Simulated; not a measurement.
**Stress against strain in ScF$_{3}$**

```xyz
4
Lattice="4.0125 0.0000 0.0000 0.0000 4.0125 0.0000 0.0000 0.0000 4.0125" Properties=species:S:1:pos:R:3 pbc="T T T"
Sc    0.0000    0.0000    0.0000
F     2.0062    0.0000    0.0000
F     0.0000    2.0062    0.0000
F     0.0000    0.0000    2.0062
```

Atoms are numbered in the order listed.

The cell comes from COD entry 4127282, which wasn't checked; take it as a given geometry.

Theory: DFT, LDA, all-electron LAPW, scalar-relativistic.

The runs use a Γ-centred 6×6×6 k mesh, Fermi–Dirac smearing of 0.02 eV, basis error target 1 meV/atom, no spin polarisation.

The strain is applied along the Cartesian axes of the cell as listed (γ is the engineering shear, twice εxy = εyz = εzx). Fractional coordinates are held (clamped ions).

σ is the change of stress from the unstrained cell, whose pressure is -2.92 GPa (positive in compression); in σ tension is positive, so slopes are stress–strain coefficients at that pressure.

Only quantities that a quadratic follows smoothly over the whole series are listed; rougher ones are left out.

```tsv
γ	σxy (GPa)
-0.0200	-0.38
0.0000	0.00
0.0100	0.20
0.0200	0.40
```

Question: Fit the series and read off the stiffness at zero strain.

Answer: Least-squares fits y = p0 + p1 x + p2 x² to the rows give σxy (GPa): p1 = 19.5, p2 = 23. So C44 (clamped ions) = 20 GPa.

Question: One run, at γ = -0.0100, is withheld. Predict its row.

Answer: The fits give -0.19; the run gave -0.19.

Cost: 5 timed runs behind this (inputs of 4 atoms) took 33 to 37 s of wall time each (median 34 s), on one thread of Arm Neoverse V1 or Arm Neoverse V2. Launch command: `dft run input.yaml --threads 1 --pin off --max-ram 4096MiB --backend cpu --events-out ev --progress --plain --runs-dir out`. The hosts were shared, and the program was a development build.
